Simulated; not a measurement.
A generated cell, not matched to a known phase here, of Mg$_{3}$Se$_{2}$O: Immm (No. 71), oI12; a = 3.5227 Å, b = 5.2251 Å, c = 11.1250 Å, α = 90.00°, β = 90.00°, γ = 90.00°; Se 4i (0.000, 0.000, 0.329); O 2a (0.000, 0.000, 0.000); Mg 4j (0.500, 0.000, 0.129); Mg 2d (0.000, 0.500, 0.000). These are PBE (plane waves to 420 eV, PAW, scalar-relativistic) values and carry that method's errors. Element references, the lowest calculated here: Mg (P6₃/mmc), Se (P3₁21), O (C2/m, ferromagnetic, forced by one molecule a cell; α-O2 is antiferromagnetic); gases are represented by their molecular solids.

### Question
Predict the formation energy of this Immm form of Mg3Se2O from the elements from PBE.

### Answer
-1.47 eV/atom.

A lower structure of this composition may exist.

Static energies, no anion corrections, no zero-point energy. Values are rounded to 0.01 eV/atom. Not shown to be the ambient phase of their composition (a lower form may be missing, and a cell relaxed within its start's symmetry can be a saddle point): Mg3Se2O (Immm). The compounds carry no spin polarisation.
